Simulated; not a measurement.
**AcAs2 (fluorite structure)**

Level of theory: DFT, PBEsol, scalar-relativistic, no spin polarisation; plane waves to 600 eV with PAW datasets, 8×8×8 k-mesh, Gaussian smearing of 0.05 eV; PAW files: the program's generated set soft_2.

```
Ac As
1.0
     0.00000    3.73246    3.73246
     3.73246    0.00000    3.73246
     3.73246    3.73246    0.00000
Ac As
1 2
Direct
  0.00000 0.00000 0.00000
  0.25000 0.25000 0.25000
  0.75000 0.75000 0.75000
```

This is a trial structure made by placing the elements on a prototype's sites, so it needn't be the stable form.

At this volume the pressure is -5.0 GPa, so the search was stopped short, and this level's equilibrium lies at a smaller volume.

Path: Γ–X–U | K–Γ–L–W–X, with Γ = (0.000, 0.000, 0.000), X = (0.500, 0.000, 0.500), U = (0.625, 0.250, 0.625), K = (0.375, 0.375, 0.750), L = (0.500, 0.500, 0.500), W = (0.500, 0.250, 0.750) in reciprocal vectors of the calculation's cell.

Question: Is it a metal or an insulator, and if it has a gap, where are the band edges on this path?

Answer: A metal: bands cross the Fermi level.

Bands as a text map, energy in eV from the Fermi level (dashes), each leg drawn with the same width:
```
  3.71 |*      *************  ***   **            ******
  3.43 |      *             *              ** ****      
  3.14 |     *                     **************       
  2.86 |  ***         ****** *    *              **     
  2.57 | ****       **      **   *                 *    
  2.29 |**   *   ***          ***                   **  
  2.00 |      ***                                     **
  1.71 |                                                
  1.43 |                                                
  1.14 |       ****                                 ****
  0.86 |      *    *****   **                 ******    
  0.57 |*****           ***  ****            *          
  0.29 | *   **     *****    *   **        ********     
  0.00 |-----*-*****-----*---*----**------**-------*****
 -0.29 |           ***      *       **  ***       **    
 -0.57 |  *           **  ***      *  ******     *      
 -0.86 |    *           * *         * ****  *****       
 -1.14 |                 * *         *      **   **     
 -1.43 |   *   **********           * ***  *       *****
 -1.71 |      *  *****    * *      *     **         **  
 -2.00 |  * **        **** *      * *******       **    
 -2.29 |   **             ****   * *      ********      
 -2.57 |***              *  *******         *           
 -2.86 |     *          *                    ****       
 -3.14 |            ****                         ***    
 -3.43 |      ******                                ****
 -3.71 |                                                
 -4.00 |                                                
        Γ      X      UK       Γ       L       W       X
```

With 51 valence electrons in the calculation's cell and no magnetic order, the bands, two electrons each, can't all be full or empty: band theory demands a metal. A formal count (Ac³⁺, As³⁻) falls 3 electrons a formula unit short of closing the anions' shells, so the anion bands keep holes, which fits the metal found.

Spin–orbit coupling, which matters for such heavy elements, is left out. Spin polarisation wasn't tried.

Time and hardware: the PBEsol single point behind this (3 atoms in its input) took 16 s on 4 threads (processor not recorded). The program was a development build.
